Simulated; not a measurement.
**Heated and quenched cell Si32C32**

The calculation used DFT, PBEsol, PAW, plane waves.

Command:

```sh
dft run in.yaml --threads 2 --pin off --max-ram 19000MiB --runs-dir r --events-out ev --progress --plain --backend cuda --devices 0, --max-vram 18GiB
```

The input less its lattice and atoms:

```yaml
accuracy: low
kpoints:
  mp_grid: { grid: [1, 1, 1] }
hamiltonian:
  xc: pbesol
scf:
  occupations: { method: fermi_dirac, width: 0.1 }
md:
  ensemble: nvt_langevin
  timestep: 2.5
  n_steps: 700
  temperature: 5000
  temperature_schedule: [{ n_steps: 240, end_temperature: 5000 }, { n_steps: 460, end_temperature: 300 }]
  friction: 0.02
  initial_velocities: maxwell_boltzmann
  seed: 1
```

Start:

```
Si C
1.0
     9.10582    0.00000    0.00000
     0.00000    9.10582    0.00000
     0.00000    0.00000    9.10582
Si C
32 32
Cartesian
  0.1097 0.1748 9.0591
  8.7740 8.9908 4.4897
  9.0185 4.5233 0.1716
  0.1141 4.2776 4.7606
  4.9021 8.8676 8.9967
  4.6325 0.2687 4.1380
  4.7060 4.5380 0.0429
  4.5133 4.5710 4.6198
  2.2870 2.3237 0.0628
  2.2241 2.0316 4.5227
  2.0469 7.1359 9.0328
  2.2496 6.9643 4.5570
  6.8018 1.9985 0.0401
  7.2622 2.2107 4.6820
  6.7411 6.8465 0.0026
  6.8458 6.7394 4.5675
  2.3431 9.0468 2.2869
  1.9678 0.0944 6.9120
  2.1410 4.7822 2.3268
  2.2294 4.4084 6.9446
  6.9169 0.1291 2.3377
  6.5461 8.9209 7.0672
  6.8615 4.6618 2.2916
  6.5875 4.4698 6.9257
  0.0529 2.4304 2.4786
  8.9167 2.3393 6.7944
  9.0559 6.7477 2.5108
  0.1651 6.9159 6.7736
  4.5044 2.1970 2.5154
  4.8602 2.0990 6.5744
  4.7009 7.0574 2.3944
  4.6592 6.7517 6.6394
  1.1446 1.2265 1.2775
  0.9304 1.3003 5.6882
  1.4537 5.7442 0.9065
  1.0015 5.6596 5.4432
  5.9542 1.2192 1.0149
  5.5114 1.1245 5.8140
  5.8315 5.5797 1.1832
  5.7346 5.7237 5.7148
  3.7989 3.5298 0.9776
  3.2457 3.2278 5.7196
  3.4100 7.9575 1.2363
  3.4083 7.8003 5.9429
  7.9020 3.3821 1.0446
  7.8255 3.2914 5.5223
  8.1683 7.8597 0.9973
  8.2871 7.7790 5.5308
  3.4794 1.2159 3.2667
  3.4018 0.9854 7.8917
  3.4631 5.6744 3.2639
  3.5081 5.6233 7.9187
  7.9536 1.1945 3.5237
  7.7329 1.3484 8.1393
  8.3371 5.6114 3.3528
  8.1932 5.9193 7.6912
  1.3289 3.2102 3.5027
  1.2420 3.2698 8.0994
  1.2629 8.0797 3.5066
  1.2577 8.0744 7.9753
  5.6701 3.4949 3.3595
  5.9837 3.6514 8.0742
  5.8886 8.2205 3.6219
  5.7477 7.8889 7.9476
```

Some of the steps:

| step | free energy without the kinetic part, less step 0 (eV) | temperature (K) | largest force component (eV/Å) |
| --- | --- | --- | --- |
| 0 | 0.000 | 4922 | 16.98 |
| 15 | -4.459 | 4685 | 7.79 |
| 30 | 6.578 | 3441 | 8.49 |
| 45 | 4.235 | 4414 | 8.55 |
| 60 | -3.936 | 4631 | 9.54 |
| 75 | 1.108 | 4422 | 8.06 |
| 90 | 5.349 | 4547 | 7.01 |
| 105 | 4.725 | 4838 | 11.30 |
| 120 | 8.243 | 4241 | 7.26 |
| 135 | 1.036 | 4384 | 8.00 |
| 150 | 2.383 | 4516 | 6.06 |
| 165 | 1.773 | 4650 | 8.11 |
| 180 | 0.971 | 5038 | 6.42 |
| 195 | 27.315 | 4179 | 8.54 |
| 210 | 18.752 | 4569 | 7.99 |
| 225 | 24.906 | 5664 | 7.69 |
| 240 | 30.271 | 4566 | 7.68 |
| 255 | 23.953 | 5280 | 8.75 |
| 270 | 28.148 | 4337 | 7.10 |
| 285 | 34.094 | 4266 | 6.77 |
| 300 | 38.059 | 4403 | 8.94 |
| 315 | 38.270 | 4499 | 7.23 |
| 330 | 38.924 | 4262 | 10.16 |
| 345 | 34.968 | 4311 | 6.16 |
| 360 | 37.508 | 3391 | 9.63 |
| 375 | 27.997 | 3950 | 7.57 |
| 390 | 32.150 | 2933 | 10.32 |
| 405 | 31.892 | 3271 | 5.38 |
| 420 | 29.963 | 3056 | 5.36 |
| 435 | 30.227 | 3149 | 5.97 |
| 450 | 26.448 | 3516 | 5.15 |
| 465 | 28.590 | 3161 | 10.28 |
| 480 | 25.942 | 2671 | 7.25 |
| 495 | 21.839 | 2694 | 8.74 |
| 510 | 16.670 | 2719 | 6.08 |
| 525 | 19.716 | 2174 | 10.00 |
| 540 | 16.358 | 1986 | 6.02 |
| 555 | 12.878 | 2317 | 6.49 |
| 570 | 11.828 | 2001 | 6.23 |
| 585 | 8.732 | 1720 | 5.05 |
| 600 | 6.335 | 1672 | 4.87 |
| 615 | 4.889 | 1339 | 5.46 |
| 630 | 1.723 | 1424 | 4.65 |
| 645 | -1.274 | 1112 | 4.28 |
| 660 | -1.172 | 891 | 4.82 |
| 675 | -2.435 | 829 | 4.52 |
| 690 | -5.017 | 643 | 4.42 |

Structure at step 345 of the program's count:

```xyz
64
Lattice="9.1058 0.0000 0.0000 0.0000 9.1058 0.0000 0.0000 0.0000 9.1058" Properties=species:S:1:pos:R:3 pbc="T T T"
Si    8.9845    0.0256    0.2137
Si    0.0117    0.0705    3.0190
Si    1.1822    4.6527    0.0606
Si    8.2542    4.2198    5.1428
Si    4.4385    0.2808    0.0385
Si    4.7345    0.9570    4.2652
Si    4.9648    4.3303    0.9767
Si    4.1096    5.3971    4.4285
Si    2.6027    2.3187    0.8760
Si    2.3511    1.8496    3.9536
Si    2.2342    7.3386    0.1031
Si    3.9643    8.2049    6.2570
Si    6.4758    2.9109    8.2679
Si    7.6510    2.1681    4.7011
Si    7.2338    6.5731    0.7831
Si    7.1850    7.7593    4.3646
Si    5.2775    7.6123    2.0079
Si    2.2718    0.4978    7.2763
Si    2.0877    4.1861    2.2437
Si    3.0049    3.6307    5.5706
Si    6.8634    0.9021    1.4181
Si    6.3771    0.4073    7.4875
Si    6.9623    5.8208    3.9576
Si    6.6569    4.6352    6.5956
Si    8.2653    3.8723    2.5112
Si    0.4593    2.5471    6.8517
Si    0.0339    6.4077    2.1633
Si    0.4383    7.0468    5.8563
Si    4.7421    3.0685    2.6727
Si    4.0602    1.6906    6.4437
Si    2.5868    8.0451    2.8663
Si    5.8534    7.3340    6.1892
C     0.0098    2.0619    8.8624
C     8.7453    0.9701    5.5704
C     1.5941    6.1474    1.3142
C     8.9850    5.2486    6.7923
C     5.3422    2.0410    0.8828
C     5.9178    1.5633    5.5429
C     5.9503    5.7726    1.6279
C     2.4472    4.3743    7.6908
C     5.0678    4.2447    7.7442
C     3.2818    3.8197    3.4801
C     3.6938    8.0303    1.5521
C     1.5213    8.4940    5.8294
C     8.3061    5.0764    8.2272
C     7.5776    4.2907    0.2035
C     6.5740    8.3443    9.0726
C     8.0188    0.3098    6.5975
C     0.7941    0.4179    4.7952
C     1.0059    1.2159    8.1172
C     2.9472    6.7186    4.1646
C     3.8322    4.8910    7.5816
C     7.8016    1.8349    2.7850
C     8.9839    3.4987    0.0413
C     8.8905    6.4948    4.0503
C     8.8716    6.4013    8.7872
C     1.0405    2.8275    4.5686
C     1.2010    5.7447    7.0019
C     0.4481    8.2109    1.5446
C     0.4667    7.4947    7.9695
C     6.4095    4.5690    2.6612
C     5.3928    3.0306    6.8637
C     6.3301    8.8421    2.8716
C     3.2487    8.2728    7.9407
```

End:

```xyz
64
Lattice="9.1058 0.0000 0.0000 0.0000 9.1058 0.0000 0.0000 0.0000 9.1058" Properties=species:S:1:pos:R:3 pbc="T T T"
Si    0.4030    8.8866    0.0455
Si    8.4500    8.6409    2.6704
Si    2.2974    4.7045    0.0668
Si    0.5782    3.4326    4.9125
Si    5.5462    7.4189    8.4150
Si    3.8025    1.6745    1.6154
Si    4.7705    4.6739    0.1055
Si    5.1994    5.2074    4.7335
Si    1.8121    2.3981    0.6994
Si    4.1149    0.2723    4.8254
Si    2.5224    6.9505    0.9181
Si    2.8822    6.6498    6.9456
Si    5.2515    2.5146    8.0106
Si    6.8800    0.8514    4.1475
Si    7.3773    6.5406    1.4140
Si    6.8710    6.8510    4.9924
Si    4.9821    8.1796    2.6594
Si    3.3941    0.2691    8.0737
Si    2.6714    5.6285    3.1885
Si    2.9304    3.4708    4.8023
Si    6.3238    0.3518    1.0193
Si    8.3265    1.8098    7.6719
Si    6.9209    3.9207    4.9593
Si    5.8187    5.2243    7.3216
Si    8.1957    3.1015    2.0466
Si    0.8244    0.9875    5.1326
Si    8.3802    6.0058    3.3860
Si    1.0619    6.1778    4.8529
Si    4.7568    3.6078    2.1637
Si    4.4772    2.1400    5.9477
Si    2.4008    8.5477    3.0180
Si    6.9395    8.9548    7.1737
C     1.6343    1.0330    8.1791
C     8.1494    8.2021    5.8247
C     8.5211    5.5005    0.3832
C     7.3380    5.2318    6.2521
C     4.7399    1.1456    0.1070
C     6.3766    2.2270    5.4304
C     6.1399    5.0329    1.3974
C     1.9431    4.7866    7.0869
C     4.1796    5.4185    6.3317
C     3.9953    4.4229    3.5884
C     3.4260    7.1041    2.6070
C     1.6894    7.7410    5.9147
C     8.6147    4.9427    7.1196
C     8.5081    3.6707    8.0927
C     7.8031    0.4945    8.8364
C     0.3253    8.1324    6.6936
C     8.4178    0.0298    4.6118
C     0.6864    0.8680    6.9995
C     2.2791    8.8554    4.9223
C     3.0188    4.4207    6.3069
C     7.4853    1.2337    2.2571
C     8.6225    4.0740    0.3249
C     5.6848    8.3401    4.4661
C     8.7991    6.0643    8.2236
C     8.3889    4.0301    3.6893
C     0.7074    4.7235    6.2887
C     1.0410    8.3986    1.7321
C     0.2051    7.3594    7.9969
C     6.5521    3.9418    2.0161
C     6.6285    1.7015    6.8756
C     3.7915    0.7230    3.0889
C     3.5554    7.5733    8.4698
```

The run ended as planned.

Time: 8.6 min of wall time on one NVIDIA H100 with 2 processor threads, on a host shared with other runs; peak host memory 1.1 GiB.
